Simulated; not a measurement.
Pd:
```xyz
2
Lattice="2.7275 0.0000 0.0000 -1.3638 2.3621 0.0000 0.0000 0.0000 4.5433" Properties=species:S:1:pos:R:3 pbc="T T T"
Pd     1.3638     0.7874     3.4075
Pd     0.0000     1.5747     1.1358
```
The run started spin-polarised and ended ferromagnetic.

Relaxed with PBEsol. Special points in fractions of this cell's reciprocal vectors: Γ (0.000, 0.000, 0.000); M (0.500, 0.000, 0.000); K (0.333, 0.333, 0.000); A (0.000, 0.000, 0.500); L (0.500, 0.000, 0.500); H (0.333, 0.333, 0.500).

List the band energies nearest the Fermi level at these points for DFT-PBEsol with PAW potentials.

In eV from the Fermi level; about four levels below and three above (degenerate sets whole), none deeper than 8.9 eV; … stands for higher levels left out; points with the same levels are listed once.

| k | below | above |
|---|---|---|
| Γ ↑ | -1.82 -1.82 -0.36 -0.36 | 0.70 … |
| M ↑ | -2.33 -1.94 -0.10 -0.08 | 0.09 2.51 4.49 |
| K ↑ | -2.01 -0.65 -0.65 -0.50 | 5.88 … |
| A ↑ | -0.83 -0.83 -0.83 -0.83 | … |
| L ↑ | -1.69 -1.69 -0.62 -0.62 | 0.01 0.01 2.54 2.54 |
| H ↑ | -1.98 -1.98 -0.31 -0.31 | 6.94 6.94 … |
| Γ ↓ | -1.62 -1.62 -0.14 -0.14 | 0.71 … |
| M ↓ | -2.72 -2.51 -2.12 -1.80 | 0.14 0.15 0.35 |
| K ↓ | -1.80 -0.40 -0.40 -0.29 | 5.98 … |
| A ↓ | -0.62 -0.62 -0.62 -0.62 | … |
| L ↓ | -1.49 -1.49 -0.40 -0.40 | 0.27 0.27 2.59 2.59 |
| H ↓ | -1.77 -1.77 -0.07 -0.07 | 7.03 7.03 … |

Space group P6_3/mmc (hcp (Mg type)). The workflow started from a Materials Project entry (that database holds measured and hypothetical structures alike); the Crystallography Open Database copy checked does not list it. It is not the phase usual at ambient conditions (space group No. 225). The PBEsol relaxation kept the symmetry of its start; whether a distortion lowers the energy is not shown. Spin order of the final state: ferromagnetic, the only order run, not a proven ground state. Spin–orbit coupling is left out wherever it is not named.

Potentials: the later of the program's two PAW sets.
